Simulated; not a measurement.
Relaxed structure of C2F6 on the (110) surface of InSb, one molecule per 60.6 Å² (the molecule's atoms stand last):

```yaml
crystal:
  lattice:
    - [9.25864, 0.00000, 0.00000]
    - [0.00000, 6.54685, 0.00000]
    - [0.00000, 0.00000, 25.09252]
  atoms:
    - { symbol: In, position: [0.25000, 0.50000, 0.31882] }
    - { symbol: In, position: [0.75000, 0.50000, 0.31882] }
    - { symbol: Sb, position: [0.50000, 0.25000, 0.31882] }
    - { symbol: Sb, position: [0.00000, 0.25000, 0.31882] }
    - { symbol: In, position: [0.50042, 0.07213, 0.42333] }
    - { symbol: In, position: [0.00074, 0.07099, 0.42310] }
    - { symbol: Sb, position: [0.75030, 0.81918, 0.40068] }
    - { symbol: Sb, position: [0.25083, 0.81876, 0.40083] }
    - { symbol: In, position: [0.75069, 0.49661, 0.47779] }
    - { symbol: In, position: [0.25140, 0.49754, 0.47828] }
    - { symbol: Sb, position: [0.00120, 0.29857, 0.51955] }
    - { symbol: Sb, position: [0.50123, 0.29861, 0.52022] }
    - { symbol: F, position: [0.88007, 0.85092, 0.71510] }
    - { symbol: C, position: [0.80398, 0.92444, 0.67372] }
    - { symbol: F, position: [0.84862, 0.11509, 0.66297] }
    - { symbol: F, position: [0.66337, 0.92885, 0.68684] }
    - { symbol: C, position: [0.82698, 0.78422, 0.62404] }
    - { symbol: F, position: [0.96742, 0.77936, 0.61085] }
    - { symbol: F, position: [0.78208, 0.59361, 0.63492] }
    - { symbol: F, position: [0.75075, 0.85617, 0.58227] }
```

All numbers below come from an electronic-structure code, DFT PBE+D3(BJ), scalar-relativistic, plane waves, PAW. Plane waves to 420 eV, a k mesh through Γ of 2×3×1 on the computed 20-atom cell and Gaussian smearing (0.10 eV); no spin polarisation. A dipole correction removes the field between periodic images along c.

The slab and the molecular layer are also computed alone at these places.

(1) How does the adsorption energy per molecule split into interaction and deformation?

(2) How much charge moves across the plane at z = 13.83 Å, midway between slab and molecule?

Results:

(1) E_ads = -0.197 eV: interaction of the rigid parts -0.185 eV, deformation of the slab +0.003 eV, deformation of the molecule with its lateral interactions -0.016 eV.

(2) No net charge (under 0.01 e); half the integral of |Δρ| is 0.03 e.

Wall time of the runs, where recorded: PBE+D3(BJ) single point (3 runs, 8 to 20 atoms), 3.6 to 15 s each; PBE+D3(BJ) cell relaxation (2 atoms), 9.5 s; PBE+D3(BJ) relaxation (5 runs, 8 to 20 atoms), 24 s to 7.1 min each. They ran on 4 threads of various Arm Neoverse and Intel Xeon processors. Launch command of the longest: `dft run input.yaml --threads 4 --pin off --max-ram 10240MiB --backend cpu --events-out ev --progress --plain --runs-dir out`. Each time covers all that its run computed. The hosts were shared, and the program was a development build.
